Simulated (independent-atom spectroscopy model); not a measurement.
Simulated: angle-resolved photoelectron peak ratio of a uniform film on a substrate, with effective attenuation lengths from TPP-2M inelastic mean free paths (nominal band gaps) corrected for elastic scattering by the single-scattering albedo, Dirac-Hartree-Slater cross sections, magic-angle geometry in the dipole approximation. Angles are from the surface normal. Film BaTiO₃ (5.59 g/cm³) on InP (4.81 g/cm³), photon energy 1486.7 eV, peaks Ba 3d5/2 (film) and In 3d5/2 (substrate).

Attenuation lengths: 1.22 nm for the film peak in the film, 1.68 nm for the substrate peak in the film and 1.98 nm in the substrate.

Q: The model is R = R∞·[1 − exp(−d/(L_f cos θ))]/exp(−d/(L_s cos θ)), with L_f and L_s the lengths of the film and substrate peaks in the film, and R∞ = 0.8675 the ratio of the two bulk signals. How thick is the film?

```tsv
emission angle (°)	film/substrate ratio
0	0.662
10	0.674
20	0.713
30	0.786
40	0.914
45	1.01
50	1.14
55	1.33
```

A: d = 0.79 nm. At normal emission 1 − exp(−d/L_f) = 0.477 and exp(−d/L_s) = 0.625, which gives R ≈ 0.662.
